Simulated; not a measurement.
**Fields on a plane of AlB2 (space group P6/mmm)**

```
AlB2
1.0
    2.99783     0.00000     0.00000
   -1.49892     2.59620     0.00000
    0.00000     0.00000     3.26357
Al B
1 2
Cartesian
  0.00000   0.00000   0.00000
  1.49892   0.86540   1.63178
  0.00000   1.73080   1.63178
```

The slice is a (-1 1 0 2) plane (indices of the conventional cell) through the point (0.000, 0.000, 0.000) (fractional), spanned by u = [110] and v = [1 -1 1] in vectors of this cell: u (3.00 Å) and v (6.13 Å, at 90° to u). It covers one period; positions are fractions (u, v).

Atoms on it: Al at (0.00, 0.00). Other atoms lie within 1 Å of the plane.

Level of theory: PBEsol (plane waves to 420 eV, PAW, scalar-relativistic). k mesh 18×18×14. Near the nuclei the fields are pseudised (PAW); where an atom keeps semicore shells as valence, they peak there. AlB2 was relaxed with its symmetry unable to fall. The PAW data are the program's earlier set.

```
|    ::==================::  |
|::::--==++++======++++==--::|
|======++++++++++++++++++====|
|++++++++++++++++++++++++++++|
|****************************|
|****************************|
|############################|
|%%%%######################%%|
|%%%%%%%%##############%%%%%%|
|%%%%%%%%####******####%%%%%%|
|@@@@%%%%##****++****##%%%%@@|
|@@@@%%##**++++==++++**##%%@@|
|@@@@%%##**++======++**##%%@@|
|@@@@%%##**++==--==++**##%%@@|
|@@@@%%##**++======++**##%%@@|
|@@@@%%##**++++==++++**##%%@@|
|@@@@%%%%##****++****##%%%%@@|
|%%%%%%%%####******####%%%%%%|
|%%%%%%%%##############%%%%%%|
|%%%%######################%%|
|############################|
|****************************|
|****************************|
|++++++++++++++++++++++++++++|
|======++++++++++++++++++====|
|::::--==++++======++++==--::|
|    ::==================::  |
|    ..--==============--..  |
```
Scale: ten equal steps from -1.33 (start of ' ') to -0.07 (end of '@'), in the order ' .:-=+*#%@'. Values: log₁₀ of the valence density in e/Å³. The map has 14 points along u (two characters each, u = 0 at the left) and 28 along v (v = 0 in the bottom row). The scale is logarithmic, as a density can span decades between atoms and voids.

```
|xx00001133333333333333110000|
|0000002233333333333333220000|
|1122334444443333334444443322|
|4455555555444444444455555555|
|6666666666555555555566666666|
|6666666666666666666666666666|
|6666777777776666667777777766|
|6666778888777766777788887766|
|4455667788776666667788776655|
|2233557777665555556677775533|
|3344556666553333335566665544|
|7777666655332211223355666677|
|9999886644221100112244668899|
|9999886644220000002244668899|
|9999886644221100112244668899|
|7777666655332211223355666677|
|3344556666553333335566665544|
|2233557777665555556677775533|
|4455667788776666667788776655|
|6666778888777766777788887766|
|6666777777776666667777777766|
|6666666666666666666666666666|
|6666666666555555555566666666|
|4455555555444444444455555555|
|1122334444443333334444443322|
|0000002233333333333333220000|
|xx00001133333333333333110000|
|xxxx0000223333333333220000xx|
```
Scale: ten equal steps from 0.02 (start of '0') to 0.89 (end of '9'), in the order '0123456789'. Values: electron localisation function (ELF). The map has 14 points along u (two characters each, u = 0 at the left) and 28 along v (v = 0 in the bottom row). Points within 0.3 Å of a nucleus are blanked (x), as the pseudised field means little there.
